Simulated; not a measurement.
Ge (hcp (Mg type), P6_3/mmc) under volume change, plane-wave PAW PBE, shape and atoms relaxed at each volume.

```tsv
V (Å³/atom)	E − E(relaxed) (meV/atom)	P (GPa)
17.561	[?]	[?]
18.140	15.5	4.61
18.719	3.6	2.07
19.298	0.0	0.00
19.877	3.2	-1.72
20.456	[?]	[?]
21.035	26.1	-4.45
```

**Question.** Complete the blanks.

**Answer.** 
- 17.561, E − E(relaxed) (meV/atom): 37.5
- 17.561, P (GPa): 7.64
- 20.456, E − E(relaxed) (meV/atom): 12.2
- 20.456, P (GPa): -3.21

**Question.** What does a third-order Birch–Murnaghan fit give for V₀, B₀ and B′?

**Answer.** V₀ = 19.30 Å³/atom, B₀ = 63.8 GPa, B′ = 5.0.

A made-up cell: these elements were put on the sites of a structure type; the Crystallography Open Database copy checked does not list it. It is not the phase usual at ambient conditions (space group No. 227). Symmetry was held in the PBE relaxation; its stability against distortions is not shown here.

Potentials: the later of the program's two PAW sets.
